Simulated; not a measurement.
### Question
MoP in space group P-6m2 (No. 187; Mo on 1a, P on 1d) is relaxed with the unnamed program at the LDA level (PAW). What lattice parameters of the conventional cell result?

### Answer
a = 3.191 Å, c = 3.157 Å.

### Question
Is it a metal or does it have a gap at this level?

### Answer
No gap at this level.

The cell was relaxed with LDA under the symmetry of its start. No spin polarisation was allowed. Spin–orbit coupling is left out wherever it is not named.

Potentials: the earlier of the program's two PAW sets. The files were generated under PBE; for other functionals the program regenerates the frozen cores, and for LDA and PBEsol the local potential too.
